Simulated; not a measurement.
K2S:
```
K2S
1.0
    0.00000     3.70317     3.70317
    3.70317     0.00000     3.70317
    3.70317     3.70317     0.00000
K S
2 1
Direct
  0.75000   0.75000   0.75000
  0.25000   0.25000   0.25000
  0.00000   0.00000   0.00000
```

Tensor components refer to the Cartesian frame of this cell.

Question: Give the high-frequency dielectric tensor and the Born effective charge tensors of the independent atoms from DFPT, r²SCAN in a plane-wave PAW code.

Answer: 
ε∞:
```
2.91  0.00  0.00
0.00  2.91  0.00
0.00  0.00  2.91
```
Z* of atom 1 (K), rows: field, columns: displacement, in e:
```
0.97  0.00  0.00
0.00  0.97  0.00
0.00  0.00  0.97
```
Z* of atom 3 (S), rows: field, columns: displacement, in e:
```
-1.93   0.00   0.00
 0.00  -1.93   0.00
 0.00   0.00  -1.93
```

Static charges for comparison (Bader): K1 +0.78, S3 -1.56 e. Born charges measure polarisation by displacement and can exceed these by far.

Space group Fm-3m (anti-fluorite). Symmetry was held in the r²SCAN relaxation; of distortions, only those at the zone centre were tested.

Potentials: the later of the program's two PAW sets.
